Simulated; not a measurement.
Ti2H7: balancing the decomposition

Theory: DFT PBE, scalar-relativistic, plane waves, PAW. Settings: cutoff 420 eV, Γ-centred meshes spaced at most about 0.3 Å⁻¹, and about 0.25 Å⁻¹ or finer for metals (2π included), Gaussian smearing. No spin polarisation.

The zero of energy is the elements' standard structures at the same level (H₂ as a molecule); no fitted shifts are applied.

These are static total energies at zero pressure. With hydrogen, zero-point motion can shift formation energies by some tens of meV/atom.

A trial structure of Ti2H7 (reached from: random cell; relaxed: space group Fm-3m (No. 225), a = 5.844 Å) has a formation energy of 0.131 eV/atom. At its composition the lowest mixture among the elements and 4 reference phases computed alike (others may be missing) consists of these:

```json
{"phase": "H2 (gas)", "source": "element", "ΔE_f (eV/atom)": "0.000"}
{"phase": "TiH2 (I4/mmm)", "source": "Materials Project", "ΔE_f (eV/atom)": "-0.494"}
```

**Question.** Write the balanced decomposition and find its energy per atom, per formula unit and per mole of formula units.

**Answer.** Balancing Ti and H gives 2 Ti2H7 → 3 H2 + 4 TiH2. The left side holds 18 atoms, and the products take 6/18 (H2) and 12/18 (TiH2) of them. The mixture therefore lies at 6/18 × (0.000) + 12/18 × (-0.494) = -0.329 eV/atom. The reaction energy is -0.329 − (0.131) = -0.460 eV/atom. Times 9 atoms that is -4.140 eV per Ti2H7, and times 96.485 it is -399 kJ per mole of Ti2H7. Decomposition is downhill, so the trial structure is unstable against this mixture. Entropy of the gas would favour the products further at finite temperature.
